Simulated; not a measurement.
From formation energies to a reaction energy: KY3Hg

The calculation used an electronic-structure code, DFT PBE, scalar-relativistic, plane waves, PAW. Settings: cutoff 420 eV, Γ-centred meshes spaced at most about 0.3 Å⁻¹, and about 0.25 Å⁻¹ or finer for metals (2π included), Gaussian smearing. No spin polarisation.

Energies over the elements count from the elements' standard structures at the same level, with no fitted energy shifts. The references include crystalline Hg.

All energies are static (0 K, no zero-point motion). These runs have no spin–orbit coupling, which can matter for Hg.

A trial structure of KY3Hg (reached from: PrBRh3 type (Pm-3m); relaxed: space group Pm-3m (No. 221), a = 5.829 Å) has a formation energy of 0.276 eV/atom. At its composition the lowest mixture among the elements and 12 reference phases computed alike (others may be missing) consists of these:

| phase | source | ΔE_f (eV/atom) |
| --- | --- | --- |
| K (solid) | element | -0.001 |
| Y (solid) | element | 0.000 |
| YHg (Pm-3m) | COD | -0.531 |

The lowest database cell of K (-0.001) lies slightly below the reference, hence the non-zero entry.

Question: Write the balanced decomposition and find its energy per atom, per formula unit and per mole of formula units.

Answer: Balancing K, Y and Hg gives KY3Hg → K + 2 Y + YHg. The left side holds 5 atoms, and the products take 1/5 (K), 2/5 (Y) and 2/5 (YHg) of them. The mixture therefore lies at 1/5 × (-0.001) + 2/5 × (0.000) + 2/5 × (-0.531) = -0.213 eV/atom. The reaction energy is -0.213 − (0.276) = -0.489 eV/atom. Times 5 atoms that is -2.445 eV per KY3Hg, and times 96.485 it is -236 kJ per mole of KY3Hg. Decomposition is downhill, so the trial structure is unstable against this mixture.
